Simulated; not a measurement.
Ba2HfO4 in space group I4/mmm (No. 139; Ba on 4e, Hf on 2a, O on 4c, O on 4e) at seven volumes, DFT-r²SCAN with PAW potentials, shape and atoms relaxed at each. One row is withheld.

| V (Å³/atom) | P (GPa) | gap on the k-mesh (eV) |
|---|---|---|
| 15.211 | 14.20 | 3.76 |
| 15.713 | ? | ? |
| 16.214 | 3.93 | 3.83 |
| 16.716 | 0.00 | 3.86 |
| 17.217 | -3.26 | 3.88 |
| 17.719 | -5.91 | 3.90 |
| 18.220 | -7.96 | 3.92 |

Question: Fit the shown pressures and predict the withheld one.

Answer: P = (3/2)B₀(x^(7/2) − x^(5/2))[1 + (3/4)(B′ − 4)(x − 1)] with x = (V₀/V)^(2/3). Least squares on the six rows gives V₀ = 16.715 Å³/atom, B₀ = 117 GPa, B′ = 5.35. At V = 15.713, x = 1.0421 and P = 8.53 GPa. The run itself gave 8.62 GPa.

Question: Do the same for the gap.

Answer: A parabola in y = ln(V/V₀) gives E_g = 3.86 + (0.9)y + (-2)y² eV; at y = -0.0618 that is 3.80 eV. The run gave 3.80 eV.

The workflow started from a Materials Project entry (that database holds measured and hypothetical structures alike); the Crystallography Open Database copy checked does not list it. Whether it is the stable phase at ambient conditions was not checked. Symmetry was held in the r²SCAN relaxation; whether a distortion lowers the energy is not shown. The run is not spin-polarised. Spin–orbit coupling is left out wherever it is not named.

Potentials: the later of the program's two PAW sets.
